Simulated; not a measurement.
## NaS: vacancy migration on the Na sublattice

Computed with DFT PBE, scalar-relativistic, plane waves, PAW. The runs took a 420 eV cutoff, a Γ-centred 3×3×2 mesh and Gaussian smearing (0.05 eV). No spin polarisation.

The perfect supercell:

```
Na S
1.0
     0.00000   -7.81518    0.00000
    -6.76814    3.90759    0.00000
     0.00000    0.00000  -10.30143
Na S
12 12
Direct
  0.00000 0.00000 0.00000
  0.66667 0.33333 0.00000
  0.33333 0.66667 0.00000
  0.00000 0.00000 0.50000
  0.66667 0.33333 0.50000
  0.33333 0.66667 0.50000
  0.33333 0.33333 0.75000
  0.00000 0.66667 0.75000
  0.66667 0.00000 0.75000
  0.33333 0.00000 0.25000
  0.00000 0.33333 0.25000
  0.66667 0.66667 0.25000
  0.33333 0.33333 0.35562
  0.00000 0.66667 0.35562
  0.66667 0.00000 0.35562
  0.33333 0.00000 0.85562
  0.00000 0.33333 0.85562
  0.66667 0.66667 0.85562
  0.33333 0.00000 0.64438
  0.00000 0.33333 0.64438
  0.66667 0.66667 0.64438
  0.33333 0.33333 0.14438
  0.00000 0.66667 0.14438
  0.66667 0.00000 0.14438
```

Atom 7 (Na) is removed, leaving a vacancy of charge -1 (uniform background), and atom 1 jumps 3.66 Å into it. The vacancy and the half-way point are each relaxed at fixed cell, keeping their symmetry. The supercell is small.

(1) How high does the half-way point lie?

Answers

(1) Symmetry doesn't hold the atom half-way in this supercell: it slides off along the path as the atoms relax and falls back to its own site, so this start gives no barrier.

Cost: 2 runs of about 13 core-minutes in all, on Arm Neoverse V2 (shared hosts).